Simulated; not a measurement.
Ga₂O₃, first-principles data

Ga₂O₃:
```xyz
5
Lattice="2.9934 0.0000 0.0000 -1.4967 2.5923 0.0000 0.0000 0.0000 6.9697" Properties=species:S:1:pos:R:3 pbc="T T T"
Ga     0.0000     1.7282     1.3950
Ga     1.4967     0.8641     5.5747
O      0.0000     0.0000     0.0000
O      0.0000     1.7282     4.8440
O      1.4967     0.8641     2.1256
```

Space group P-3m1 (No. 164), La2O3 or Ni2Al3 type; conventional cell a = 2.9934 Å, b = 2.9934 Å, c = 6.9697 Å, α = 90.00°, β = 90.00°, γ = 120.00°.

Method: the unnamed program at the PBEsol level (PAW). Geometry: relaxed at this level of theory. Other levels are named where they apply.

Cell and energy:

| Property | Result |
|---|---|
| Volume per atom | 10.82 Å³ |
| Density | 5.76 g/cm³ |
| Formation energy from the elements (no fitted shifts) | -1.74 eV/atom |

Electronic structure:

| Item | Result |
|---|---|
| Band gap | 2.47 eV (direct) |
| Valence-band maximum | at Γ |
| Conduction-band minimum | at Γ |
| Electron effective mass | 0.27, 0.27, 0.33 mₑ (principal values) |
| Electron effective mass with spin–orbit coupling | 0.27, 0.27, 0.33 mₑ (principal values) |
| Hole effective mass | 0.31 along z (mₑ) |
| Hole effective mass with spin–orbit coupling | 0.31 along z (mₑ) |
| HSE06 gap on the PBEsol cell | 4.20 eV |
| Gap with spin–orbit coupling | 2.47 eV |

Mechanics:

| Quantity | Result |
|---|---|
| Elastic constants (relaxed ions, GPa) | C11 = 263, C12 = 204, C13 = 18.7, C14 = 18.0, C33 = 21.9, C44 = 17.4 |
| Mechanical stability | stable (all eigenvalues of C positive) |

Dielectric response:

| Property | Result |
|---|---|
| Electronic dielectric constant ε∞ (DFPT) | 4.40 (xx = yy), 3.36 (zz) |
| Born charges (a third of the trace) | Ga +2.97, O -2.29 to -1.83 e |

Phonons:

| Item | Result |
|---|---|
| Highest zone-centre frequency (without LO–TO term) | 540 cm⁻¹ |
| Zone-centre stability | unstable, softest mode 86i cm⁻¹ |

The cell is a constructed one: a structure type filled with these elements; neither database checked (COD, Materials Project) lists it. It is not the phase usual at ambient conditions (space group No. 12, 167). The cell was relaxed with PBEsol under the symmetry of its start. The references are the lowest solids computed at this level, not always the standard phases (solids in place of the gases). Scalar-relativistic: spin–orbit coupling is off unless named, which matters more the heavier the elements.

Potentials: the earlier of the program's two PAW sets. The files were generated under PBE; for other functionals the program regenerates the frozen cores, and for LDA and PBEsol the local potential too.
